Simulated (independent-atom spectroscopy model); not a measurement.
Er₃Ge₃Ru₂: electron backscattering and penetration

Material: Er₃Ge₃Ru₂, density 9.815 g/cm³ (from a DFT-relaxed cell). Monte Carlo simulation with 6000 electron tracks, free-atom Dirac elastic cross sections and the Joy-Luo stopping power; no straggling, secondaries or channelling.

Beam tilt 30° from the normal.

```
beam (keV)  backscatter coefficient  mean exit energy / beam energy  depth holding 99 % of tracks (nm)  median deposition depth (nm)  radius holding 90 % of exits (nm)
        25                     0.46                            0.76                               1400                           390                                750
        30                     0.45                            0.77                               1900                           530                               1000
        50                     0.46                            0.77                               4200                          1200                               2300
```

Run: 3.4 s of CPU time on 1 thread of Intel(R) Xeon(R) Processor @ 2.60GHz (shared host), peak memory 0.87 GiB.
